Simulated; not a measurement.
The relaxed structure here is a generated cell of HgSe: the first start was made by a random draw of sites in a space group, and the end was not matched to a known phase here, so it may be hypothetical. Known forms of HgSe include space group No. 216.

One stationary structure of HgSe. Level of theory: PBE (plane waves to 420 eV, PAW, scalar-relativistic).

```cif
data_Hg2Se2
_chemical_formula_sum 'Hg2 Se2'
_space_group_name_H-M_alt 'P 1'
_space_group_IT_number 1
_cell_length_a 4.06093
_cell_length_b 4.06093
_cell_length_c 7.39556
_cell_angle_alpha 90.000
_cell_angle_beta 90.000
_cell_angle_gamma 90.000
loop_
_space_group_symop_operation_xyz
  'x, y, z'
loop_
_atom_site_label
_atom_site_type_symbol
_atom_site_fract_x
_atom_site_fract_y
_atom_site_fract_z
_atom_site_occupancy
Hg1 Hg 0.00000 0.00000 0.25000 1
Hg2 Hg 0.00000 0.00000 0.75000 1
Se1 Se 0.50000 0.00000 0.00000 1
Se2 Se 0.00000 0.50000 0.50000 1
```

**Question.** Find the space group and the Wyckoff positions (tolerance 0.01 Å).

**Answer.** Space group P4₂/mmc (No. 131); a = b = 4.061 Å, c = 7.396 Å, α = β = γ = 90.00°

```csv
atom,site,symmetry,x,y,z
Hg,2e,-4m2,0.0000,0.0000,0.2500
Se,2d,mmm.,0.5000,0.0000,0.0000
```

**Question.** Give the shortest distances between elements (the closest pairs, up to four, under 3.6 Å).

**Answer.** Hg–Se 2.75 Å.

| Quantity | Result |
|---|---|
| Volume per atom | 30.49 Å³ |
| Band gap | no gap (metallic) |
| Density of states at the Fermi level | about 0.53 states/eV/atom (0.05 eV Fermi–Dirac broadening, 12×12×7 k-mesh) |

No spin polarisation in the result.

The run could not lower the symmetry of its start; a shaken copy of this end point relaxes with PBE to P-1 (No. 2) at a tolerance of 0.01 Å, P2₁/c (No. 14) at 0.1 Å, 0.24 eV/atom lower.
